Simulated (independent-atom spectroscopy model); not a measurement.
# CsBi₂: photoelectron survey

Material: CsBi₂, density 7.874 g/cm³ (from a DFT-relaxed cell). Peak areas are calculated for a homogeneous solid (computed cross sections, dipole angular factors, TPP-2M paths, tabulated binding energies of the elements, no chemical shifts). The TPP-2M gap parameter is set to 0, which shortens the paths if the solid is an insulator. Listed are full shells bound by more than 14 eV, with kinetic energy above 150 eV and area above 1 % of the strongest (a doublet is listed only if both partners pass the cuts on binding and kinetic energy, and then whole if its stronger partner passes 1 %); Auger lines and the 2s levels of N, O and F are left out, and shallow levels are bands in real solids.

Conditions: photon energy 1486.7 eV, 60° between source and analyser.

Peaks as binding energy (eV) (assignment, relative intensity): 23.8 (Bi 5d5/2, 14.0), 26.9 (Bi 5d3/2, 9.8), 77.5 (Cs 4d5/2, 12.0), 79.8 (Cs 4d3/2, 8.3), 92.6 (Bi 5p3/2, 11.0), 119.0 (Bi 5p1/2, 4.2), 157.0 (Bi 4f7/2, 100.0), 159.3 (Bi 5s, 4.3), 161.3 (Cs 4p3/2, 9.6), 162.3 (Bi 4f5/2, 78.3), 172.4 (Cs 4p1/2, 4.7), 232.3 (Cs 4s, 4.0), 440.1 (Bi 4d5/2, 82.3), 464.0 (Bi 4d3/2, 54.4), 678.8 (Bi 4p3/2, 33.4), 726.6 (Cs 3d5/2, 56.5), 740.5 (Cs 3d3/2, 38.5), 805.2 (Bi 4p1/2, 9.4), 939.0 (Bi 4s, 7.9), 1003.0 (Cs 3p3/2, 20.7), 1071.0 (Cs 3p1/2, 8.6), 1211.0 (Cs 3s, 4.8).
